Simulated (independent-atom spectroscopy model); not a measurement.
# X-ray fluorescence of Al₃Tc

Material: Al₃Tc, density 5.176 g/cm³ (from a DFT-relaxed cell). Calculated with the Sherman equation for a thick sample under monochromatic light: primary fluorescence only, ideal detector. Only a fixed set of main lines is modelled (Kα, Kβ; from Sc Lℓ, Lη, Lα, Lβ1-4,6,15, Lγ1-3; from Gd Mα and Mβ, which are rough), and Siegbahn partners within 80 eV are merged at their weighted mean. Lines under 1 keV or 0.3 % are left out.

Input settings:

```yaml
task: "xrf"
elements: ["Al", "Tc"]
counts: [3, 1]
density: 5.176   # g/cm^3
photon_energy: 59.54   # keV
incidence_angle: 30   # deg
take_off_angle: 60   # deg
```

Conditions: 59.54 keV photons, incidence 30°, take-off 60° from the surface.

```
energy (keV)  assignment  relative intensity  depth (μm)
      18.251      Tc Kα2                51.9         100
      18.367      Tc Kα1               100.0         100
      20.612    Tc Kβ1,3                32.3         130
      21.005      Tc Kβ2                 5.2         130
```

The depth is the 1/e sampling depth of each line in this geometry.

No peak is listed for Al: its lines are not excited, lie outside the range or fall under the cut.
